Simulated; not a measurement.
**Vacancy on the F site of Tl2SiF6**

Computed with an electronic-structure code (plane waves, PAW, 420 eV cutoff): PBE, scalar-relativistic, no spin polarisation, 3×3×3 k-mesh, Gaussian smearing of 0.05 eV; PAW files: the program's generated set soft_2.

The chain of runs began from a structure of the Materials Project database, expanded in volume; all values here are this work's own. Such entries can be computed or ordered models and not known phases.

One F atom is removed from a 2×1×1 supercell (18 sites) at the volume of the relaxed crystal; the cell stays neutral and its atoms are relaxed. The perfect supercell:

```xyz
18
Lattice="0.0000 8.6857 8.6857 4.3428 0.0000 4.3428 4.3428 4.3428 0.0000" Properties=species:S:1:pos:R:3 pbc="T T T"
F     4.3428    4.3428    6.9655
F     4.3428    6.9655    4.3428
F     4.3428    1.7201    4.3428
F     4.3428    4.3428    1.7201
F     6.9655    4.3428    4.3428
F     1.7201    4.3428    4.3428
Si    0.0000    0.0000    0.0000
Tl    2.1714    2.1714    2.1714
Tl    6.5143    6.5143    6.5143
F     4.3428    8.6857   11.3084
F     4.3428   11.3084    8.6857
F     4.3428    6.0630    8.6857
F     4.3428    8.6857    6.0630
F     6.9655    8.6857    8.6857
F     1.7201    8.6857    8.6857
Si    0.0000    4.3428    4.3428
Tl    2.1714    6.5143    6.5143
Tl    6.5143   10.8571   10.8571
```

Problem. What does it cost to form the vacancy, with the atom put into elemental F in its standard state?

Solution. 5.69 eV. So small a cell and so coarse a mesh can leave errors of tenths of an eV, and no charge states or corrections are included, none for the binding of the gas molecule. The vacancy's nearest images are 6.1 Å away.

The relaxed cell with the vacancy (pressure 0.7 GPa against 0.0 GPa without it; gap zero (metallic) against 5.39 eV):

```xyz
17
Lattice="0.0000 8.6857 8.6857 4.3428 0.0000 4.3428 4.3428 4.3428 0.0000" Properties=species:S:1:pos:R:3 pbc="T T T"
F     4.5123    4.3651    6.9911
F     4.5123    6.9911    4.3651
F     4.2381    1.5970    4.2785
F     4.2381    4.2785    1.5970
F     6.6450    4.3230    4.3230
F     1.9089    4.3475    4.3475
Si   -0.3994   -0.0568   -0.0568
Tl    1.9706    2.0834    2.0834
Tl    6.5457    6.7057    6.7057
F     4.1498    8.6220   11.3028
F     4.1498   11.3028    8.6220
F     4.5443    6.0874    8.7104
F     4.5443    8.7104    6.0874
F     7.1540    8.7270    8.7270
Si    0.2120    4.3649    4.3649
Tl    2.3672    6.7703    6.7703
Tl    6.4725   10.6661   10.6661
```

The vacancy cell holds 137 electrons, an odd number, and the run has no spin polarisation, so a defect level in the gap is forced to be half filled. That is an artefact: a real vacancy here would be charged or spin-polarised, and the energies here would change.

Problem. Atom 3 (F) hops into the vacancy (2.43 Å between the ideal sites). What barrier does a climbing-image nudged elastic band with 3 inner images give?

Solution. 0.20 eV, with the band's forces under the loose tolerance of 0.08 eV/Å after 8 iterations. Energies along the band (eV): 0.00, 0.06, 0.20, 0.06, 0.00.

Problem. With an assumed attempt frequency of 10¹³ s⁻¹, how often would the atom hop at 300 K and at 1000 K?

Solution. Rate = ν exp(−E/k_BT): at 300 K, exp(−0.20/0.0259) gives about 5 × 10⁹ s⁻¹, at 1000 K, exp(−0.20/0.0862) gives about 1 × 10¹² s⁻¹. An error of 0.1 eV in the barrier changes the rate at 300 K by a factor of about 50.

The band took of the order of 40 core-minutes on a shared host.

Spin–orbit coupling, which matters for such heavy elements, is left out. The cell is a metal with an odd number of electrons, and spin polarisation wasn't tried. The k-mesh is coarse, so small energy differences aren't converged.
